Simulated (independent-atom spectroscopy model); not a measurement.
**X-ray fluorescence of Na₅Ni₂P₂C₂O₁₄**

Material: Na₅Ni₂P₂C₂O₁₄, density 3.133 g/cm³ (from a DFT-relaxed cell). Calculated with the Sherman equation for a thick sample under monochromatic light: primary fluorescence only, ideal detector. Only a fixed set of main lines is modelled (Kα, Kβ; from Sc Lℓ, Lη, Lα, Lβ1-4,6,15, Lγ1-3; from Gd Mα and Mβ, which are rough), and Siegbahn partners within 80 eV are merged at their weighted mean. Lines under 1 keV or 0.3 % are left out.

Conditions: 15 keV photons, incidence 90°, take-off 30° from the surface.

| energy (keV) | assignment | relative intensity | depth (μm) |
| --- | --- | --- | --- |
| 7.472 | Ni Kα1,2 | 100.0 | 34 |
| 8.265 | Ni Kβ1,3 | 17.0 | 43 |

The depth is the 1/e sampling depth of each line in this geometry.

No peak is listed for Na, P, C, O: its lines are not excited, lie outside the range or fall under the cut.
